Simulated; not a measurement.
hypothetical BeS (rock salt)

```
BeS
1.0
    0.00000     2.31467     2.31467
    2.31467     0.00000     2.31467
    2.31467     2.31467     0.00000
S Be
1 1
Direct
  0.00000   0.00000   0.00000
  0.50000   0.50000   0.50000
```

The slice is a {100} plane (indices of the conventional cell) through the point (0.000, 0.000, 0.000) (fractional), spanned by u = [100] and v = [0 1 -1] in vectors of this cell: u (3.27 Å) and v (3.27 Å, at 90° to u). It covers one period; positions are fractions (u, v).

All values below come from PBE (plane waves to 420 eV, PAW, scalar-relativistic). k mesh 12×12×12. These are valence fields of a PAW run, semicore shells included where kept as valence: close to a nucleus they are smooth pseudo fields. BeS was placed on the rocksalt prototype; in this space group it isn't among the measured cells at hand, so it is a hypothetical phase, unless it forms under other conditions; the measured ambient cells at hand have space group No. 216. BeS was relaxed with its symmetry unable to fall.

Question: Sketch the valence electron density on this plane as a map.

Answer: 
```
|6789999998877777778899999987|
|8899999998877777778899999998|
|9999999988877777778889999999|
|9999999988877777778889999999|
|9999999988877777778889999999|
|9999999888777777777888999999|
|9999998888777777777888899999|
|9998888887777777777788888899|
|8888888877777777777778888888|
|8888887777777777777777788888|
|7777777777777666777777777777|
|7777777777776666677777777777|
|7777777777766555667777777777|
|7777777777766555667777777777|
|7777777777766555667777777777|
|7777777777776666677777777777|
|7777777777777666777777777777|
|8888887777777777777777788888|
|8888888877777777777778888888|
|9998888887777777777788888899|
|9999998888777777777888899999|
|9999999888777777777888999999|
|9999999988877777778889999999|
|9999999988877777778889999999|
|9999999988877777778889999999|
|8899999998877777778899999998|
|6789999998877777778899999987|
|0689999998877777778899999986|
```
Scale: ten equal steps from -3.00 (start of '0') to 0.07 (end of '9'), in the order '0123456789'. Values: log₁₀ of the valence density in e/Å³. The map has 28 points along u (one character each, u = 0 at the left) and 28 along v (v = 0 in the bottom row). The scale is logarithmic, as a density can span decades between atoms and voids; values under 0.001 e/Å³ are set to 0.001.
